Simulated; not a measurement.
Be$_{5}$Au in space group F-43m (No. 216; Be on 16e, Au on 4a, Be on 4c) at seven volumes, PBE (plane waves, PAW), shape and atoms relaxed at each. One row is withheld.

```tsv
V (Å³/atom)	P (GPa)
8.661	15.86
8.947	9.76
9.232	4.52
9.518	-0.01
9.803	-3.91
10.089	-7.28
10.374	?
```

Q: Fit the shown pressures and predict the withheld one.

A: P = (3/2)B₀(x^(7/2) − x^(5/2))[1 + (3/4)(B′ − 4)(x − 1)] with x = (V₀/V)^(2/3). Least squares on the six rows gives V₀ = 9.517 Å³/atom, B₀ = 140 GPa, B′ = 3.91. At V = 10.374, x = 0.9441 and P = -10.20 GPa. The run itself gave -10.18 GPa.

The workflow started from an entry of the Crystallography Open Database (COD). Its standing as an ambient phase is unchecked. The PBE relaxation kept the symmetry of its start; its stability against distortions is not shown here. Scalar-relativistic: spin–orbit coupling is off unless named, which matters more the heavier the elements.

Potentials: the later of the program's two PAW sets.
